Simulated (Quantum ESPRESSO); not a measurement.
K$_{2}$CO$_{3}$, space group P6₃/mmc (No. 194):

```
K2CO3
1.0
    5.74213     0.00000     0.00000
   -2.87106     4.97283     0.00000
    0.00000     0.00000     6.81586
K C O
4 2 6
Direct
  0.66667   0.33333   0.75000
  0.33333   0.66667   0.25000
  0.00000   0.00000   0.50000
  0.00000   0.00000   0.00000
  0.33333   0.66667   0.75000
  0.66667   0.33333   0.25000
  0.59378   0.79689   0.75000
  0.40622   0.20311   0.25000
  0.79689   0.59378   0.25000
  0.20311   0.40622   0.75000
  0.20311   0.79689   0.75000
  0.79689   0.20311   0.25000
```
The cell comes from the Materials Project (a computed structure). It is K2CO3 in P6₃/mmc; whether this form has been observed was not checked. Stability against distortions was not tested. Forces on the atoms reach 0.14 eV/Å at this level.

```json
[
 {"site": "K1", "Wyckoff letter": "c", "site symmetry": "-6m2"},
 {"site": "K2", "Wyckoff letter": "a", "site symmetry": "-3m"},
 {"site": "C", "Wyckoff letter": "d", "site symmetry": "-6m2"},
 {"site": "O", "Wyckoff letter": "h", "site symmetry": "mm2"}
]
```

Cores are frozen. Against all-electron runs on small test molecules, this scheme's |Vzz| missed by +10 % on K, +9 % on C, −2 to +6 % on O. Where η passes 0.9 the sign of Vzz means little.

Q: Where does symmetry force the field gradient to vanish or to be axial, and what does PBE PAW (JTH datasets; density from pw.x of a modified build of Quantum ESPRESSO, gradients reconstructed from it by a script) give?

A: 
| site | by symmetry | Vzz (a.u.) | η_Q |
|---|---|---|---|
| K1 | axial, η = 0 (an axis of order 3 or more) | 0.454 | 0.00 |
| K2 | axial, η = 0 (an axis of order 3 or more) | -0.050 | 0.00 |
| C | axial, η = 0 (an axis of order 3 or more) | 0.370 | 0.00 |
| O | η is free | -1.210 | 0.97 |
